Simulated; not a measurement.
The relaxed structure here is a generated cell of SiNi2: the first start was made by placing the elements on the sites of a structure type, and the end was not matched to a known phase here, so it may be hypothetical.

A relaxed structure of SiNi2. The numbers are results of PBEsol (plane waves to 420 eV, PAW, scalar-relativistic), not measurements.

```xyz
3
Lattice="2.6050 0.0000 0.0000 -1.3025 2.2560 0.0000 0.0000 0.0000 5.5721" Properties=species:S:1:pos:R:3 pbc="T T T"
Si     0.0000     0.0000     0.0000
Ni     0.0000     1.5040     1.7718
Ni     1.3025     0.7520     3.8003
```

Find the space group and the Wyckoff positions (tolerance 0.01 Å).

Space group P-3m1 (No. 164); a = b = 2.6050 Å, c = 5.5721 Å, α = β = 90.00°, γ = 120.00°

```
atom  site  symmetry       x       y       z
----  ----  --------  ------  ------  ------
Si      1a      -3m.  0.0000  0.0000  0.0000
Ni      2d       3m.  0.3333  0.6667  0.3180
```

Give the shortest distances between elements (the closest pairs, up to four, under 3.6 Å).

Ni–Si 2.32 Å; Ni–Ni 2.53 Å; Si–Si 2.61 Å.

| Quantity | Result |
|---|---|
| Volume per atom | 10.92 Å³ |
| Band gap | zero (metallic) |
| Density of states at the Fermi level | about 0.78 states/eV/atom (0.05 eV Fermi–Dirac broadening, 20×20×9 k-mesh) |
| Magnetic moment | zero (the starting moments vanished) |

No spin polarisation in the result: the starting moments vanished. A magnetic state may lie lower.

The run could not lose the symmetry of its start, so the end can be a saddle point.
